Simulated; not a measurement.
Input file for the program:

Input:
```yaml
crystal:
  lattice:
    - [0.0, 3.533392, 3.533392]
    - [3.533392, 0.0, 3.533392]
    - [3.533392, 3.533392, 0.0]
  atoms:
    - { symbol: Sn, position: [0.0, 0.0, 0.0] }
    - { symbol: Mg, position: [0.25, 0.25, 0.25] }
    - { symbol: Mg, position: [0.75, 0.75, 0.75] }
kpoints:
  mp_grid: { grid: [8, 8, 8] }
basis: { xc_grid: 2 }
hamiltonian:
  xc: pbesol
  pseudopotentials: { kind: paw }
scf:
  occupations: { method: gaussian, width: 0.1 }
relax:
  f_tol: 0.02
  max_steps: 150
  cell: {}
output: { eigenvalues: true }
```

Output (shortened):

```
Pseudopotential: Sn, paw, valence charge 14
Pseudopotential: Mg, paw, valence charge 10
Functional definition: PBEsol
Crystal: 3 atoms, lattice volume = 88.228 Å³
Basis set: ecut = 420 eV, 1759 PW (Γ), exchange–correlation on 72×72×72 points (8 copies of the dense FFT grid, shifted against one another)
Bands: 21, of which v1, the nominal top of the filled ones, is band 17 counted from 1 (16 counted from 0)
Symmetry: 48 space group operations
Space group: Fm-3m (ITA 225), of the structure as read, at distance tolerance 4.5e-5 Å
k-points: 29 of 512
SCF iter   1: F=—  HF=-9774.319180 eV  |F-HF|=—  |Δ(HF+E_count)|=         —  Δρ=3.07e-3  dr2=9.12e-3  ethr=1.77e-3  ⟨swp⟩=6.0  Hψ=3010  notcnv=0
preconditioner: auto → none
SCF iter   2: F=—  HF=-9774.316026 eV  |F-HF|=—  |Δ(HF+E_count)|=   3.15e-3  Δρ=1.11e-3  dr2=6.34e-4  ethr=2.68e-5  ⟨swp⟩=2.1  Hψ=1072  notcnv=0
SCF iter   3: F=—  HF=-9774.316016 eV  |F-HF|=—  |Δ(HF+E_count)|=   1.02e-5  Δρ=4.67e-4  dr2=1.33e-4  ethr=1.86e-6  ⟨swp⟩=2.8  Hψ=1124  notcnv=0
SCF iter   4: F=—  HF=-9774.316021 eV  |F-HF|=—  |Δ(HF+E_count)|=   5.86e-6  Δρ=4.86e-5  dr2=1.65e-6  ethr=3.91e-7  ⟨swp⟩=2.0  Hψ=725  notcnv=0
SCF iter   5: F=—  HF=-9774.316025 eV  |F-HF|=—  |Δ(HF+E_count)|=   3.96e-6  Δρ=4.90e-6  dr2=1.66e-8  ethr=4.84e-9  ⟨swp⟩=2.9  Hψ=1082  notcnv=0
SCF iter   6: F=-9774.316025 eV  HF=-9774.316025 eV  |F-HF|=4.69e-10  |Δ(HF+E_count)|=   6.00e-9  Δρ=1.16e-6  dr2=6.20e-10  ethr=4.87e-11  ⟨swp⟩=3.6  Hψ=2606  notcnv=0
SCF 1 converged in 6 iterations: F = -9774.316025 eV  dr2 = 6.20e-10
relax step   1: F+E_penalty+E_count = -9774.31602537 eV  Δ(F+E_penalty+E_count) = +0.000e0 eV  max|allowed force component| = 1.773e-17 eV/Å  Δτ_max = 0.0000 Å  P = -4.508 GPa  Ω = 88.228 Å³  (6 SCF iters, dr2 threshold 1.00e-7 eV, accepted)
Crystal: 3 atoms, lattice volume = 77.800 Å³
Basis set: ecut = 420 eV, 1471 PW (Γ), exchange–correlation on 72×72×72 points (8 copies of the dense FFT grid, shifted against one another)
iter 1 solved again at ethr=2.46e-5 eV; its pass at ethr=3.10e-3 eV (dr2=8.35e-3 eV) is discarded
SCF iter   1: F=—  HF=-9774.499442 eV  |F-HF|=—  |Δ(HF+E_count)|=         —  Δρ=3.04e-3  dr2=8.68e-3  ethr=2.46e-5  ⟨swp⟩=2.0  Hψ=3705  notcnv=0
preconditioner: auto → none
SCF iter   2: F=—  HF=-9774.497657 eV  |F-HF|=—  |Δ(HF+E_count)|=   1.78e-3  Δρ=1.50e-3  dr2=1.78e-3  ethr=2.46e-5  ⟨swp⟩=2.8  Hψ=973  notcnv=0
SCF iter   3: F=—  HF=-9774.497648 eV  |F-HF|=—  |Δ(HF+E_count)|=   9.17e-6  Δρ=3.39e-4  dr2=1.47e-4  ethr=5.23e-6  ⟨swp⟩=2.0  Hψ=713  notcnv=0
SCF iter   4: F=—  HF=-9774.497595 eV  |F-HF|=—  |Δ(HF+E_count)|=   5.34e-5  Δρ=8.52e-5  dr2=3.09e-6  ethr=4.32e-7  ⟨swp⟩=2.1  Hψ=887  notcnv=0
SCF iter   5: F=-9774.497595 eV  HF=-9774.497595 eV  |F-HF|=1.94e-8  |Δ(HF+E_count)|=   6.34e-7  Δρ=9.28e-6  dr2=5.06e-8  ethr=8.82e-10  ⟨swp⟩=6.9  Hψ=2812  notcnv=0
SCF 2 converged in 5 iterations: F = -9774.497595 eV  dr2 = 5.06e-8
relax step   2: F+E_penalty+E_count = -9774.49759521 eV  Δ(F+E_penalty+E_count) = -1.816e-1 eV  max|allowed force component| = 3.624e-17 eV/Å  Δτ_max = 0.0000 Å  P = -0.583 GPa  Ω = 77.800 Å³  energy of the carried Pulay correction = +5.161e-4 eV  (5 SCF …
Crystal: 3 atoms, lattice volume = 76.460 Å³
Basis set: ecut = 420 eV, 1459 PW (Γ), exchange–correlation on 72×72×72 points (8 copies of the dense FFT grid, shifted against one another)
iter 1 solved again at ethr=5.50e-7 eV; its pass at ethr=3.10e-3 eV (dr2=1.87e-4 eV) is discarded
SCF iter   1: F=—  HF=-9774.499517 eV  |F-HF|=—  |Δ(HF+E_count)|=         —  Δρ=4.48e-4  dr2=1.89e-4  ethr=5.50e-7  ⟨swp⟩=2.1  Hψ=3630  notcnv=0
preconditioner: auto → none
SCF iter   2: F=—  HF=-9774.499482 eV  |F-HF|=—  |Δ(HF+E_count)|=   3.45e-5  Δρ=2.19e-4  dr2=3.85e-5  ethr=5.50e-7  ⟨swp⟩=2.3  Hψ=847  notcnv=0
SCF iter   3: F=—  HF=-9774.499483 eV  |F-HF|=—  |Δ(HF+E_count)|=   3.95e-7  Δρ=5.45e-5  dr2=3.28e-6  ethr=1.13e-7  ⟨swp⟩=2.1  Hψ=733  notcnv=0
SCF iter   4: F=-9774.499482 eV  HF=-9774.499482 eV  |F-HF|=2.29e-9  |Δ(HF+E_count)|=   1.04e-6  Δρ=1.11e-5  dr2=5.50e-8  ethr=8.82e-10  ⟨swp⟩=4.9  Hψ=2997  notcnv=0
SCF 3 converged in 4 iterations: F = -9774.499482 eV  dr2 = 5.50e-8
relax step   3: F+E_penalty+E_count = -9774.49948183 eV  Δ(F+E_penalty+E_count) = -1.887e-3 eV  max|allowed force component| = 2.776e-17 eV/Å  Δτ_max = 0.0000 Å  P = +0.160 GPa  Ω = 76.460 Å³  energy of the carried Pulay correction = +5.872e-4 eV  (4 SCF …
Crystal: 3 atoms, lattice volume = 76.745 Å³
iter 1 solved again at ethr=2.66e-8 eV; its pass at ethr=3.10e-3 eV (dr2=9.05e-6 eV) is discarded
SCF iter   1: F=—  HF=-9774.499605 eV  |F-HF|=—  |Δ(HF+E_count)|=         —  Δρ=9.30e-5  dr2=8.65e-6  ethr=2.66e-8  ⟨swp⟩=3.0  Hψ=3564  notcnv=0
preconditioner: auto → none
SCF iter   2: F=—  HF=-9774.499605 eV  |F-HF|=—  |Δ(HF+E_count)|=   2.92e-7  Δρ=4.31e-5  dr2=1.66e-6  ethr=2.54e-8  ⟨swp⟩=2.0  Hψ=846  notcnv=0
SCF iter   3: F=—  HF=-9774.499605 eV  |F-HF|=—  |Δ(HF+E_count)|=   1.05e-7  Δρ=1.22e-5  dr2=1.60e-7  ethr=4.88e-9  ⟨swp⟩=2.0  Hψ=707  notcnv=0
SCF iter   4: F=-9774.499605 eV  HF=-9774.499605 eV  |F-HF|=2.07e-10  |Δ(HF+E_count)|=   5.15e-8  Δρ=2.45e-6  dr2=2.23e-9  ethr=1.88e-10  ⟨swp⟩=6.0  Hψ=2627  notcnv=0
SCF 4 converged in 4 iterations: F = -9774.499605 eV  dr2 = 2.23e-9
relax step   4: F+E_penalty+E_count = -9774.49960502 eV  Δ(F+E_penalty+E_count) = -1.232e-4 eV  max|allowed force component| = 5.551e-17 eV/Å  Δτ_max = 0.0000 Å  P = -0.004 GPa  Ω = 76.745 Å³  energy of the carried Pulay correction = +5.720e-4 eV  (4 SCF …
Crystal: 3 atoms, lattice volume = 76.745 Å³
Basis set: ecut = 420 eV, 1459 PW (Γ), exchange–correlation on 64×64×64 points (8 copies of the dense FFT grid, shifted against one another)
iter 1 solved again at ethr=7.76e-8 eV; its pass at ethr=3.10e-3 eV (dr2=2.64e-5 eV) is discarded
SCF iter   1: F=—  HF=-9774.499055 eV  |F-HF|=—  |Δ(HF+E_count)|=         —  Δρ=7.11e-5  dr2=5.82e-7  ethr=7.76e-8  ⟨swp⟩=3.2  Hψ=4635  notcnv=0
preconditioner: auto → none
SCF iter   2: F=—  HF=-9774.499061 eV  |F-HF|=—  |Δ(HF+E_count)|=   6.33e-6  Δρ=3.25e-5  dr2=1.29e-7  ethr=1.71e-9  ⟨swp⟩=2.0  Hψ=870  notcnv=0
SCF iter   3: F=—  HF=-9774.499062 eV  |F-HF|=—  |Δ(HF+E_count)|=   2.28e-7  Δρ=8.08e-6  dr2=1.56e-8  ethr=3.80e-10  ⟨swp⟩=3.0  Hψ=1042  notcnv=0
SCF iter   4: F=—  HF=-9774.499062 eV  |F-HF|=—  |Δ(HF+E_count)|=   1.20e-8  Δρ=1.68e-6  dr2=8.47e-10  ethr=4.59e-11  ⟨swp⟩=2.0  Hψ=871  notcnv=0
SCF iter   5: F=-9774.499062 eV  HF=-9774.499062 eV  |F-HF|=9.09e-12  |Δ(HF+E_count)|=  6.18e-10  Δρ=2.67e-7  dr2=2.70e-11  ethr=1.00e-12  ⟨swp⟩=5.0  Hψ=2985  notcnv=0
SCF 5 converged in 5 iterations: F = -9774.499062 eV  dr2 = 2.70e-11
relax step   5: F+E_penalty+E_count = -9774.49906159 eV  Δ(F+E_penalty+E_count) = +5.434e-4 eV  max|allowed force component| = 6.553e-17 eV/Å  Δτ_max = 0.0000 Å  P = -0.005 GPa  Ω = 76.745 Å³  stress off target by 5.24e-3 GPa  SCF on the basis re-selected at …
basis re-selected at this cell: Δ(F+E_penalty+E_count) = +5.434e-4 eV, ΔP = -0.002 GPa vs the last step
the relaxation is at rest under the 48 symmetry operations that the run kept from its start: a minimum is not shown …
SCF converged after 5 iterations
Stability not checked: this state was not tested for a lower state beside it, because too few of the mixer's solves of this state at the end of the SCF gave a …
Free energy (F): -9774.499062 eV
Harris-Foulkes:  -9774.499062 eV  (|F-HF|=9.09e-12)
Internal energy: -9774.497750 eV  (E = F + TS)
E sigma→0 (E₀):  -9774.498406 eV
Entropy (-TS):   -0.001311 eV (-0.437 meV/atom)
Fermi energy:    6.964376 eV
--- Per-component energies (eV) ---
  E_band       = -823.517708
  E_kinetic    = 339.767524
  E_local      = -4380.340842  (includes V_loc(G=0)·N_el)
  E_nonlocal   = 162.177023
  E_hartree    = 1819.095785
  E_xc         = -436.070046
  E_vxc        = -170.894234  (∫ρ·V_xc dr)
  E_paw        = -4629.821391  (= ΣΔE_a)
  E_vpaw       = -412.418774  (= ΣTr[D̂ρ^β])
  E_aug_tail   = -0.000009  (compensation charges beyond the density's cutoff)
  E_ewald      = -2649.708359
  E_core_change = 0.402564  (= ΣΔE_core)
  E_smearing   = -0.001311  (= −TS)
  E_closure    =  0.000000  (closes the sum)
  Σ components = -9774.499062   (vs F -9774.499062, Δ=0.00e0)
  [band-id]    e_kinetic+e_local+e_nonlocal+2·e_hartree+e_vxc+e_vpaw+e_augmentation_tail = -823.517741   (vs E_band -823.517708, Δ=-3.32e-5)
--- Forces (eV/Å), atoms counted from 1 ---
  atom   1  Sn     0.00000000     0.00000000     0.00000000
  atom   2  Mg     0.00000000     0.00000000     0.00000000
  atom   3  Mg     0.00000000     0.00000000     0.00000000
  max |Σ_I F_I| component: 8.33e-17 eV/Å
--- Stress (GPa, compression-positive) ---
       -0.005241       0.000000       0.000000
        0.000000      -0.005241       0.000000
        0.000000       0.000000      -0.005241
  P = ⅓ Tr σ = -0.0052 GPa (-0.052 kbar)
--- Band table (eV; the first three rows and the last of 29) ---
  k-point 0: bands = ["-69.1530", "-69.1517", "-36.0971", "-36.0971", "-36.0971", "-36.0897", "-36.0897", "-36.0897", "-13.9041", "-13.9041", "-13.9041", "-13.8646", "-13.8646", "-2.1442", "7.0053", "7.0053", "7.0053", "8.3973", "9.1774", "9.1774", "9.1774"]
  k-point 1: bands = ["-69.1529", "-69.1518", "-36.0968", "-36.0968", "-36.0968", "-36.0900", "-36.0900", "-36.0900", "-13.9040", "-13.9036", "-13.9036", "-13.8646", "-13.8646", "-2.0168", "5.7146", "6.8160", "6.8160", "8.5333", "9.4686", "9.4686", "9.9204"]
  k-point 2: bands = ["-69.1528", "-69.1519", "-36.0961", "-36.0960", "-36.0960", "-36.0909", "-36.0908", "-36.0908", "-13.9040", "-13.9024", "-13.9024", "-13.8644", "-13.8644", "-1.6552", "4.0563", "6.4910", "6.4910", "8.0898", "9.6575", "9.6575", "11.4718"]
  k-point 28: bands = ["-69.1523", "-69.1523", "-36.0984", "-36.0983", "-36.0935", "-36.0935", "-36.0887", "-36.0886", "-13.9027", "-13.9027", "-13.8973", "-13.8655", "-13.8627", "-0.3284", "3.2146", "3.2146", "4.2808", "9.6132", "10.0096", "10.0096", "10.2747"]
--- Relaxed structure (4 steps of the walk, 4 accepted, 1 SCFs on fresh bases) ---
  F+E_penalty+E_count = -9774.49906159 eV   max|allowed force component| = 6.553e-17 eV/Å   (the final SCF, on the basis selected at the relaxed cell)
  cell:  # Å, volume = 76.7451 Å³
    - [0.0, 3.372925891146449, 3.372925891146449]
    - [3.372925891146449, 0.0, 3.372925891146449]
    - [3.372925891146449, 3.372925891146449, 0.0]
  atoms:
    - { symbol: Sn, position: [-2.1382117680737565e-50, 0.0, 0.0] }
    - { symbol: Mg, position: [0.24999999999999997, 0.24999999999999997, 0.24999999999999997] }
    - { symbol: Mg, position: [0.75, 0.75, 0.75] }
```

Cost: roughly 13 core-seconds on shared cores.

The PBEsol relaxation kept the symmetry of its start. Spin–orbit coupling is left out wherever it is not named.

Potentials: the later of the program's two PAW sets.

The program is a plane-wave DFT code.
